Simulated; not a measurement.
A starting guess for SrHfN₂:

```xyz
16
Lattice="6.3172 0.0000 0.0000 0.0000 7.7459 0.0000 0.0000 0.0000 5.9759" Properties=species:S:1:pos:R:3 pbc="T T T"
Sr     3.6851     6.7935     5.8995
Sr     2.6321     0.9524     2.9116
Sr     5.7907     2.9205     2.9116
Sr     0.5265     4.8254     5.8995
Hf     0.4424     0.9717     0.0026
Hf     5.8748     6.7742     2.9905
Hf     2.7162     4.8447     2.9905
Hf     3.6010     2.9012     0.0026
N      3.8503     6.5375     2.4567
N      2.4669     1.2084     5.4447
N      5.6255     2.6645     5.4447
N      0.6917     5.0814     2.4567
N      3.4640     3.1376     2.0752
N      2.8532     4.6083     5.0631
N      6.0118     7.0106     5.0631
N      0.3054     0.7353     2.0752
```

Task: What pressure and largest force component does the unnamed program at the r²SCAN level (PAW) find here?

Result: -2.5 GPa and 0.78 eV/Å.

Task: Cell and atoms are relaxed under the start's symmetry. What changes?

Result: The volume shrinks by 0.8 % and the energy changes by -29 meV/atom; space group Pna2_1. Structure at the end of this first relaxation, on a coarse k-mesh:
```xyz
16
Lattice="6.3865 0.0000 0.0000 0.0000 7.8931 0.0000 0.0000 0.0000 5.7523" Properties=species:S:1:pos:R:3 pbc="T T T"
Sr     3.7229     6.9402     5.6183
Sr     2.6637     0.9529     2.7422
Sr     5.8570     2.9936     2.7422
Sr     0.5296     4.8995     5.6183
Hf     0.4141     0.9971    -0.0266
Hf     5.9724     6.8960     2.8496
Hf     2.7792     4.9436     2.8496
Hf     3.6074     2.9495    -0.0266
N      3.9551     6.6093     2.4665
N      2.4315     1.2838     5.3426
N      5.6247     2.6627     5.3426
N      0.7618     5.2304     2.4665
N      3.4831     3.2237     1.9855
N      2.9034     4.6695     4.8616
N      6.0967     7.1702     4.8616
N      0.2898     0.7229     1.9855
```

The start of the workflow was typed in or built on a structure type; neither database checked (COD, Materials Project) lists it. Whether it is the stable phase at ambient conditions was not checked. The r²SCAN relaxation kept the symmetry of its start; whether a distortion lowers the energy is not shown. No spin polarisation was allowed. Scalar-relativistic: spin–orbit coupling is off unless named, which matters more the heavier the elements.

Potentials: the earlier of the program's two PAW sets. The files were generated under PBE; for other functionals the program regenerates the frozen cores, and for LDA and PBEsol the local potential too.
